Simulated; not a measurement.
Input:

Input:
```yaml
crystal:
  lattice:
    - [-3.1218483084, 3.1218483084, 3.1218483084]
    - [3.1218483084, -3.1218483084, 3.1218483084]
    - [3.1218483084, 3.1218483084, -3.1218483084]
  atoms:
    - { symbol: Cs, position: [0.0, 0.0, 0.0] }
kpoints:
  mp_grid: { grid: [9, 9, 9] }
  band_path:
    path:
      - [[0.0, 0.0, 0.0], [0.5, -0.5, 0.5], [0.0, 0.0, 0.5], [0.0, 0.0, 0.0], [0.25, 0.25, 0.25], [0.5, -0.5, 0.5]]  # Γ-H-N-Γ-P-H
      - [[0.25, 0.25, 0.25], [0.0, 0.0, 0.5]]  # P-N
    npoints: 18
hamiltonian:
  xc: r2scan
  dispersion: d4
  pseudopotentials: { kind: paw }
scf:
  n_extra_bands: 8
  convergence: { dr2_threshold: 0.0000000001 }
  occupations: { method: gaussian, width: 0.1 }
checkpoint: { write: metal.run }
output:
  forces: true
  stress: true
  eigenvalues: true
  cutoff_correction: 700 eV
  dos:
    e_range: [-15.0, 12.0]
    de: 0.05
    nscf_kmesh: { grid: [14, 14, 14] }
    projected: { site_lists: { cell: [Cs] } }
```

Output (shortened):

```
Pseudopotential: Cs, paw, valence charge 9
Functional definition: r2SCAN
Crystal: 1 atoms, lattice volume = 121.701 Å³
Basis set: ecut = 500 eV, 3055 PW (Γ), exchange–correlation on 160×160×160 points (64 copies of the dense FFT grid, shifted against one another)
Bands: 13, of which v1, the nominal top of the filled ones, is band 5 counted from 1 (4 counted from 0)
Symmetry: 48 space group operations
Space group: Im-3m (ITA 229), of the structure as read, at distance tolerance 5.0e-5 Å
k-points: 35 of 729
SCF iter   1: F=—  HF=-5685.944239 eV  |F-HF|=—  |Δ(HF+E_count)|=         —  Δρ=2.03e-3  dr2=4.99e-3  dr2_τ=1.54e-4  ethr=1.77e-3  ⟨swp⟩=6.4  Hψ=3467  notcnv=0  defer=1
preconditioner: auto → none
SCF iter   2: F=—  HF=-5685.945440 eV  |F-HF|=—  |Δ(HF+E_count)|=   1.20e-3  Δρ=8.48e-4  dr2=5.16e-4  dr2_τ=8.70e-5  ethr=5.54e-5  ⟨swp⟩=2.0  Hψ=1088  notcnv=0  defer=98
SCF iter   3: F=—  HF=-5685.946245 eV  |F-HF|=—  |Δ(HF+E_count)|=   8.04e-4  Δρ=2.70e-4  dr2=5.70e-5  dr2_τ=6.62e-6  ethr=5.73e-6  ⟨swp⟩=2.0  Hψ=666  notcnv=0  defer=98
SCF iter   4: F=—  HF=-5685.946379 eV  |F-HF|=—  |Δ(HF+E_count)|=   1.34e-4  Δρ=1.39e-5  dr2=3.74e-7  dr2_τ=1.49e-8  ethr=6.34e-7  ⟨swp⟩=2.0  Hψ=520  notcnv=0  defer=98
SCF iter   5: F=—  HF=-5685.946379 eV  |F-HF|=—  |Δ(HF+E_count)|=   2.37e-8  Δρ=2.06e-6  dr2=2.81e-9  dr2_τ=7.02e-10  ethr=4.16e-9  ⟨swp⟩=2.0  Hψ=521  notcnv=0  defer=98
SCF iter   6: F=—  HF=-5685.946379 eV  |F-HF|=—  |Δ(HF+E_count)|=   6.95e-9  Δρ=2.62e-7  dr2=1.02e-10  dr2_τ=1.21e-11  ethr=1.11e-12  ⟨swp⟩=11.4  Hψ=2828  notcnv=0
SCF iter   7: F=-5685.946379 eV  HF=-5685.946379 eV  |F-HF|=9.09e-13  |Δ(HF+E_count)|=  6.38e-10  Δρ=3.13e-8  dr2=9.04e-13  dr2_τ=2.14e-13  ethr=1.11e-12  ⟨swp⟩=4.5  Hψ=1107  notcnv=0
SCF 1 converged in 7 iterations: F = -5685.946379 eV  dr2 = 9.04e-13
NSCF: frozen V_eff on 110 k-points
NSCF: frozen V_eff on 104 k-points
SCF converged after 7 iterations
Free energy (F): -5685.946379 eV
Harris-Foulkes:  -5685.946379 eV  (|F-HF|=9.09e-13)
Internal energy: -5685.941136 eV  (E = F + TS)
E sigma→0 (E₀):  -5685.943757 eV
Entropy (-TS):   -0.005243 eV (-5.243 meV/atom)
Estimated correction to a cutoff of 700 eV: -0.000143 eV
Fermi energy:    2.088507 eV
--- Per-component energies (eV) ---
  E_band       = -99.067365
  E_kinetic    = 140.760265
  E_local      = -403.325441  (includes V_loc(G=0)·N_el)
  E_nonlocal   = 29.267826
  E_hartree    = 141.398077
  E_xc         = -160.850945
  E_vxc        = -135.570629  (∫ρ·V_xc dr)
  E_paw        = -5093.305535  (= ΣΔE_a)
  E_vpaw       = -19.795792  (= ΣTr[D̂ρ^β])
  E_aug_tail   =  0.000000  (compensation charges beyond the density's cutoff)
  E_vtau       = 6.800238  (kinetic-family band-sum trace: ∫τ·v_τ [+ j·A + Jᵃ·Aᵃ] dr)
  E_ewald      = -339.918613
  E_disp       = -0.016649  (pairwise vdW)
  E_core_change = 0.049879  (= ΣΔE_core)
  E_smearing   = -0.005243  (= −TS)
  E_closure    = 0.000000  (closes the sum)
  Σ components = -5685.946379   (vs F -5685.946379, Δ=0.00e0)
  [band-id]    e_kinetic+e_local+e_nonlocal+2·e_hartree+e_vxc+e_vpaw+e_augmentation_tail+e_vtau = -99.067380   (vs E_band -99.067365, Δ=-1.51e-5)
--- Forces (eV/Å), atoms counted from 1 ---
  atom   1  Cs     0.00000000     0.00000000     0.00000000
  max |Σ_I F_I| component: 0.0 eV/Å
--- Stress (GPa, compression-positive) ---
       -0.000151       0.000000       0.000000
        0.000000      -0.000151       0.000000
        0.000000       0.000000      -0.000151
  P = ⅓ Tr σ = -0.0002 GPa (-0.002 kbar)
--- Band table (eV; the first three rows and the last of 35) ---
  k-point 0: bands = ["-22.7418", "-9.1293", "-9.1293", "-9.1293", "0.3574", "4.8556", "4.8556", "4.8556", "5.6948", "5.6948", "7.5347", "7.5347", "7.5347"]
  k-point 1: bands = ["-22.7412", "-9.1432", "-9.1337", "-9.1293", "0.4933", "4.6789", "4.6934", "4.9875", "5.4874", "5.6556", "7.7370", "7.8668", "8.1101"]
  k-point 2: bands = ["-22.7395", "-9.1778", "-9.1447", "-9.1295", "0.8800", "4.1039", "4.3760", "5.3765", "5.5108", "5.6351", "7.8943", "8.3764", "8.6846"]
  k-point 34: bands = ["-22.7322", "-9.2096", "-9.2071", "-9.2071", "2.7511", "2.8229", "5.0126", "5.0635", "5.0635", "6.6480", "6.9459", "6.9459", "7.2891"]
```

Cost: very roughly 23 core-seconds on shared cores.

The r²SCAN+D4 relaxation kept the symmetry of its start. The pairwise dispersion correction was not fitted to metals. Scalar-relativistic: spin–orbit coupling is off unless named, which matters more the heavier the elements.

Potentials: the later of the program's two PAW sets.

The program is a plane-wave DFT code.
